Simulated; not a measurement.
With plane-wave PAW PBEsol, InSb in the hexagonal phase (P6_3mc; In on 2b, Sb on 2b, In on 2a, Sb on 2a) relaxes to a = 4.603 Å, c = 15.094 Å. In on 2b has 4 nearest neighbours from 2.82 Å (tetrahedral); Sb on 2b has 4 nearest neighbours from 2.82 Å (tetrahedral); In on 2a has 4 nearest neighbours from 2.82 Å (tetrahedral); Sb on 2a has 4 nearest neighbours from 2.82 Å (tetrahedral). Against the elements it lies at -0.072 eV/atom, with no fitted shifts.

Electronic character: no gap, with almost no states at the Fermi level (zero-gap or semimetallic). The screened hybrid HSE06 puts the gap at 0.42 eV (a hybrid on a coarse mesh can open a false gap in a semimetal). Gap from PBEsol with spin–orbit coupling: none (metallic).

The bulk modulus is 42.6 GPa. The highest mode at Γ lies at 175 cm⁻¹.

The start of the workflow was typed in or built on a structure type; neither database checked (COD, Materials Project) lists it. It is not the phase usual at ambient conditions (space group No. 216). The PBEsol relaxation kept the symmetry of its start; of distortions, only those at the zone centre were tested. As this level gives no gap, phonon frequencies hold no LO–TO term and depend on the k-mesh and smearing (Fermi–Dirac, 0.1 eV here). The references are the lowest solids computed at this level, not always the standard phases. Scalar-relativistic: spin–orbit coupling is off unless named, which matters more the heavier the elements.

Potentials: the earlier of the program's two PAW sets. The files were generated under PBE; for other functionals the program regenerates the frozen cores, and for LDA and PBEsol the local potential too.
